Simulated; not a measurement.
Input and command of a plane-wave DFT calculation:

```yaml
crystal:
  lattice:
    - [2.8276681575, 1.6325549719, 2.317731608]
    - [-2.8276681575, 1.6325549719, 2.317731608]
    - [0.0, -3.2651099438, 2.317731608]
  atoms:
    - { symbol: Ba, position: [0.0, 0.0, 0.0] }
    - { symbol: Ti, position: [0.514, 0.514, 0.514] }
    - { symbol: O, position: [0.4916, 0.4916, 0.9815] }
    - { symbol: O, position: [0.4916, 0.9815, 0.4916] }
    - { symbol: O, position: [0.9815, 0.4916, 0.4916] }
basis: {}
kpoints:
  mp_grid: { grid: [6, 6, 6] }
hamiltonian:
  xc: lda
  pseudopotentials: { kind: paw, source: dft }
scf:
  occupations: { method: gaussian, width: 0.02 }
output:
  forces: true
  stress: true
  eigenvalues: true
```

```bash
dft run input.yaml --threads 1 --pin off --max-ram 2560MiB --backend cpu --events-out ev --progress --plain --runs-dir out
```

Processor: AMD EPYC 9R45 96-Core Processor (Zen 5), 1 thread, on a host shared with other jobs.

Task: How long does it run, and how much memory does it take?

Result: About 5 s on 1 thread of AMD EPYC 9R45 96-Core Processor (Zen 5), with other jobs on the host, peak memory 0.49 GiB. It solves 25 bands at 32 k points (the mesh reduced by symmetry) with about 4115 plane waves, in 9 SCF iterations.
